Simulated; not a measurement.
Input and command of a plane-wave DFT calculation:

```yaml
crystal:
  lattice:
    - [4.290080842, 0.0, 0.0]
    - [0.0, 4.290080842, 0.0]
    - [0.0, 0.0, 4.2893552677]
  atoms:
    - { symbol: Hf, position: [0.0, 0.5, 0.5] }
    - { symbol: Hf, position: [0.5, 0.0, 0.5] }
    - { symbol: Hf, position: [0.5, 0.5, 0.0] }
    - { symbol: Au, position: [0.0, 0.0, 0.0] }
basis:
  ecutwfc: 420
kpoints:
  mp_grid: { grid: [10, 10, 10] }
hamiltonian:
  xc: pbesol
scf:
  occupations: { method: gaussian, width: 0.1 }
output:
  forces: true
  stress: true
  eigenvalues: true
relax:
  adjacent_minimum: "off"
  f_tol: 0.01
  max_steps: 60
  cell: { stress_tol: 0.1 }
```

```bash
dft run input.yaml --threads 1 --pin off --max-ram 2560MiB --backend cpu --events-out ev --progress --plain --runs-dir out
```

Processor: Arm Neoverse V1, 1 thread, on a host shared with other jobs.

How long does it run, and how much memory does it take?

About 2.5 min on 1 thread of Arm Neoverse V1 (shared host), peak memory 0.65 GiB. It solves 59 bands at 126 k points (the mesh reduced by symmetry) with about 1551 plane waves (on the last cell), in 28 SCF iterations over 4 ionic steps.
